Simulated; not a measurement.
## Structures of Ni₂Ir: which is lowest?

Plane-wave DFT with scalar-relativistic PAW potentials, cutoff 500 eV, Γ-centred meshes chosen by cell and gap, Gaussian smearing with energies taken to zero width. Every cell was relaxed (cell and atoms) in a run of its own, within the symmetry of its start. Functional: r2SCAN.

Relaxed structures (starts from databases or built by putting these elements on another compound's sites):
A. Fm-3m, 3 atoms in the computed cell, a = 5.606 Å; sites (symmetry × multiplicity) Ni -43m × 8, Ir m-3m × 4; start: built
B. P6_3/mmc, 6 atoms in the computed cell, a = 4.128 Å, c = 4.968 Å; sites (symmetry × multiplicity) Ir -6m2 × 2, Ni -3m. × 2 + -6m2 × 2; start: built

Task: Rank them by energy. Could pressure change the order?

Result:
```tsv
structure	group	E − E(lowest) (meV/atom)	V (Å³/atom)	gap on mesh (eV)
B	P6_3/mmc	0.0	12.22	0.00
A	Fm-3m	368	14.68	0.00
```

B is lowest, 368 meV/atom under A. The lowest is also the densest of these, so pressure wouldn't bring one of the others in at first order. Other structures may lie lower than all of these, and vibrations aren't counted.

The state reached may not be the lowest one. Spin-orbit coupling is left out, which matters for the bands of heavy elements. Magnetic cells started from one order each; another order can shift an energy by tens of meV per atom.

Run times: of two timed runs behind this (r2SCAN cell relaxation; inputs of 3 to 6 atoms), the shorter took 2.9 min of wall time and the longer 20 min, on one thread of AMD EPYC 7R43 (Zen 3) or Arm Neoverse V2. Launch command: `dft run input.yaml --threads 1 --pin off --max-ram 2560MiB --backend cpu --events-out ev --progress --plain --runs-dir out`. The hosts were shared with other jobs. The program was a development build.
